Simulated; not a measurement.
A generated cell, not matched to a known phase here, of FeHO3: Pm-3m (No. 221), cP5, cubic perovskite type; a = b = c = 3.3358 Å, α = β = γ = 90.00°; Fe 1a (0.000, 0.000, 0.000); H 1b (0.500, 0.500, 0.500); O 3c (0.000, 0.500, 0.500). Calculation: r2SCAN (plane waves to 500 eV, PAW, scalar-relativistic). Element references, the lowest calculated here: Fe (Im-3m, ferromagnetic), H (Pa-3, a generated molecular cell), O (C2/m, ferromagnetic, forced by one molecule a cell; α-O2 is antiferromagnetic); gases are represented by their molecular solids.

Total energies (eV/atom, σ → 0; comparable only within this code, potentials and settings):

```tsv
phase	E (eV/atom)
FeHO3 (Pm-3m)	-1239.680
Fe (Im-3m)	-4485.892
H (Pa-3)	-15.945
O (C2/m)	-566.007
FeO (Fm-3m)	-2527.157
```

### Question
What is the formation energy of this Pm-3m form of FeHO3 from the elements?

### Answer
E_f = -1239.680 − [1 × (-4485.892) + 1 × (-15.945) + 3 × (-566.007)] / 5 = 0.29 eV/atom (1.5 eV per formula unit).

### Question
How does this cell stand against the other phases calculated?

### Answer
It lies 0.77 eV/atom above their hull: FeHO3 → FeO + H + 2 O (O C2/m, H Pa-3, FeO Fm-3m) releases that much. A lower structure of this composition may exist.

This is the hull of the energies calculated here, no anion corrections; phases that were not calculated are missing from it. Values are rounded to 0.01 eV/atom. Not shown to be the ambient phase of their composition (a lower form may be missing, and a cell relaxed within its start's symmetry can be a saddle point): FeHO3 (Pm-3m). Spin states reached: ferromagnetic; spin orders were not searched systematically. r2SCAN tends to overstate moments in metals. Real FeO is an antiferromagnetic insulator. No Hubbard U is applied.
